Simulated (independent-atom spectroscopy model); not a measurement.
Calculated: specular X-ray reflectivity by Parratt recursion with Névot-Croce roughness and Henke factors; no beam divergence or background; θ is the grazing angle of incidence, not 2θ. Photon energy 8047.8 eV (λ = 1.5406 Å).

Question: A film of SrTiO₃ lies on SiC (density 3.21 g/cm³, roughness 0.66 nm). What thickness, density and surface roughness give this curve?

```
θ (°)  log₁₀ R
  0.1    -0.01
 0.15    -0.02
  0.2    -0.03
 0.25    -0.06
  0.3    -0.36
 0.35    -0.68
  0.4    -1.06
 0.45    -1.54
  0.5    -2.08
 0.55    -2.48
  0.6    -2.49
 0.65    -2.45
  0.7    -2.49
 0.75    -2.63
  0.8    -2.85
 0.85    -3.16
  0.9    -3.53
 0.95    -3.79
    1    -3.77
 1.05    -3.69
  1.1    -3.67
 1.15    -3.74
  1.2    -3.89
 1.25    -4.14
  1.3    -4.47
 1.35    -4.81
  1.4    -4.92
 1.45    -4.82
  1.5    -4.74
 1.55    -4.75
  1.6    -4.85
 1.65    -5.03
  1.7    -5.31
 1.75    -5.67
  1.8    -5.99
 1.85    -6.01
  1.9    -5.89
 1.95    -5.82
    2    -5.86
 2.05    -5.98
  2.1    -6.20
 2.15    -6.51
  2.2    -6.92
 2.25    -7.23
  2.3    -7.16
 2.35    -7.03
  2.4    -6.98
 2.45    -7.04
  2.5    -7.19
 2.55    -7.44
```

Answer: The curve was made with thickness 9.94 nm, density 5.06 g/cm³ and roughness 0.7 nm. In a fit the fringe spacing fixes the thickness, the fringe contrast, and the critical angle where the film's is the higher one, the density, and the decay at high angle the roughness. Three successive clear minima on this grid, from 1.4° to 2.25°, give λ/(2Δsin θ) ≈ 10 nm without a refraction correction.
